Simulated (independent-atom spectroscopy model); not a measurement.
Simulated ion backscattering from a thin film (Rutherford cross sections with L'Ecuyer screening, mean atomic weights, no energy loss or resonances); ideal resolution, and atoms about as light as the ion give no peak. Conditions: 2 MeV ⁷Li ions, scattering angle 170°.

Task: Every element of the compound shows at least one peak. Which elements are present, and in what ratio?

| energy (keV) | relative intensity |
| --- | --- |
| 726 | 6.6 |
| 1242 | 4.9 |
| 1495 | 100.0 |

In this model the signal per atom, relative to the largest, is 0.0997 for the peak at 726, 0.439 for the peak at 1242, 1.00 for the peak at 1495.

Result: Si₆NiMo₉. Assignments: 726 Si, 1242 Ni, 1495 Mo. Intensity over signal per atom gives Si 6.6/0.0997 ≈ 67, Ni 4.9/0.439 ≈ 11, Mo 100.0/1.00 ≈ 100, in the ratio 6 : 1 : 9.
